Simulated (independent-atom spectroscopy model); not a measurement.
## X-ray fluorescence of HoGaO₃

Material: HoGaO₃, density 8.322 g/cm³ (from a DFT-relaxed cell). Simulated primary fluorescence of a thick homogeneous sample (Sherman equation, xraylib cascade cross sections); no secondary enhancement or detector response. Only a fixed set of main lines is modelled (Kα, Kβ; from Sc Lℓ, Lη, Lα, Lβ1-4,6,15, Lγ1-3; from Gd Mα and Mβ, which are rough), and Siegbahn partners within 80 eV are merged at their weighted mean. Lines under 1 keV or 0.3 % are left out.

Conditions: 59.54 keV photons, incidence 60°, take-off 40° from the surface.

| energy (keV) | assignment | relative intensity | depth (μm) |
| --- | --- | --- | --- |
| 6.716 | Ho Lα1,2 | 1.3 | 5.1 |
| 7.526 | Ho Lβ1 | 1.0 | 6.8 |
| 7.910 | Ho Lβ2,15 | 0.34 | 7.7 |
| 46.700 | Ho Kα2 | 55.1 | 76 |
| 47.547 | Ho Kα1 | 100.0 | 77 |
| 53.695 | Ho Kβ3 | 12.0 | 86 |
| 53.877 | Ho Kβ1 | 23.3 | 86 |
| 55.299 | Ho Kβ2 | 8.2 | 88 |

The depth is the 1/e sampling depth of each line in this geometry.

No peak is listed for Ga, O: its lines are not excited, lie outside the range or fall under the cut.
